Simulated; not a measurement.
HfS₂:
```cif
data_HfS2
_chemical_formula_sum 'Hf1 S2'
_space_group_name_H-M_alt 'P-3m1'
_space_group_IT_number 164
_space_group_name_Hall '-P 3 2"'
_cell_length_a 3.63732
_cell_length_b 3.63732
_cell_length_c 5.96348
_cell_angle_alpha 90.000
_cell_angle_beta 90.000
_cell_angle_gamma 120.000
loop_
_atom_site_label
_atom_site_type_symbol
_atom_site_symmetry_multiplicity
_atom_site_Wyckoff_symbol
_atom_site_fract_x
_atom_site_fract_y
_atom_site_fract_z
_atom_site_occupancy
Hf1 Hf 1 a 0.00000 0.00000 0.00000 1
S1 S 2 d 0.33333 0.66667 0.24053 1
```

Relaxed at zero pressure with r²SCAN+D4 in a plane-wave PAW code.

### Question
The volume is raised by 3 % and shape and atoms relax at that volume. What pressure results, and how do the axes share the change?

### Answer
-0.5 GPa; a 0.3 %, b 0.3 %, c 2.5 %; the energy rises by 1 meV/atom.

### Question
Give the new structure.

### Answer

Space group P-3m1 (No. 164); a = b = 3.647 Å, c = 6.110 Å, α = β = 90.00°, γ = 120.00°

```csv
atom,site,symmetry,x,y,z
Hf,1a,-3m.,0.0000,0.0000,0.0000
S,2d,3m.,0.3333,0.6667,0.2345
```

The phase is kept; no other phase was compared at this pressure.

The cell was relaxed with r²SCAN+D4 under the symmetry of its start. No spin polarisation was allowed. Scalar-relativistic: spin–orbit coupling is off unless named, which matters more the heavier the elements.

Potentials: the later of the program's two PAW sets.
